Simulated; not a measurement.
TaMo:
```xyz
2
Lattice="0.0000 2.6383 2.6383 2.6383 0.0000 2.6383 2.6383 2.6383 0.0000" Properties=species:S:1:pos:R:3 pbc="T T T"
Ta     0.0000     0.0000     0.0000
Mo     2.6383     2.6383     2.6383
```

This is the PBEsol-relaxed structure.

### Question
All from PBEsol in a plane-wave PAW code, unless another level is named. Give the bulk modulus (Birch–Murnaghan fit).

### Answer
180 GPa.

### Question
And the highest zone-centre frequency?

### Answer
242 cm^-1.

### Question
Give the elastic constants (relaxed ions, GPa).

### Answer
C11 = 444, C12 = 47.7, C44 = -117.

Space group Fm-3m (rock salt). The start of the workflow was typed in or built on a structure type; neither database checked (COD, Materials Project) lists it. Whether it is the stable phase at ambient conditions was not checked. The PBEsol relaxation kept the symmetry of its start. At this level the phase is mechanically unstable. No spin polarisation was allowed. Its formation energy is positive at this level, so the cell may be metastable or incomplete. As this level gives no gap, shear constants depend on the k-mesh and smearing (Fermi–Dirac, 0.1 eV here). As this level gives no gap, phonon frequencies hold no LO–TO term and depend on the k-mesh and smearing (Fermi–Dirac, 0.1 eV here). Scalar-relativistic: spin–orbit coupling is off unless named, which matters more the heavier the elements.

Potentials: the earlier of the program's two PAW sets. The files were generated under PBE; for other functionals the program regenerates the frozen cores, and for LDA and PBEsol the local potential too.
